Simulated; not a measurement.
**TiO: iterations to self-consistency**

Level of theory: DFT PBE, scalar-relativistic, plane waves, PAW.

```cif
data_structure
_symmetry_space_group_name_H-M 'P 1'
_symmetry_Int_Tables_number 1
_cell_length_a 4.9891
_cell_length_b 4.9891
_cell_length_c 2.8733
_cell_angle_alpha 90.000
_cell_angle_beta 90.000
_cell_angle_gamma 120.000
_cell_volume 61.94
loop_
_atom_site_label
_atom_site_type_symbol
_atom_site_fract_x
_atom_site_fract_y
_atom_site_fract_z
_atom_site_occupancy
Ti1 Ti 0.66667 0.33333 0.50000 1
Ti2 Ti 0.33333 0.66667 0.50000 1
Ti3 Ti 0.00000 0.00000 0.00000 1
O1 O 0.60556 0.60556 0.00000 1
O2 O 0.39444 0.00000 0.00000 1
O3 O 0.00000 0.39444 0.00000 1
```

```
plane-wave cutoff : 420 eV
Γ-centred k-mesh  : 12×12×12
occupation rule   : Gaussian smearing, 0.1 eV
spin treatment    : unpolarised
```

Each run starts from superposed atomic densities and uses the program's default quasi-Newton mixer with a history of 8, at most 120 iterations and the default threshold on the density residual; only the mixing preconditioner differs.

```csv
mixing preconditioner,iterations,converged,"density residual (eV) at iterations 1, 3, 5"
kerker,10,yes,17 0.28 0.0058
kerker-dos,10,yes,17 0.85 0.061
ldos,10,yes,17 2.3 0.03
local-kerker,10,yes,17 0.6 0.057
```


Cost: 4 runs of about 4.2 core-minutes in all, on Arm Neoverse N1 (shared hosts).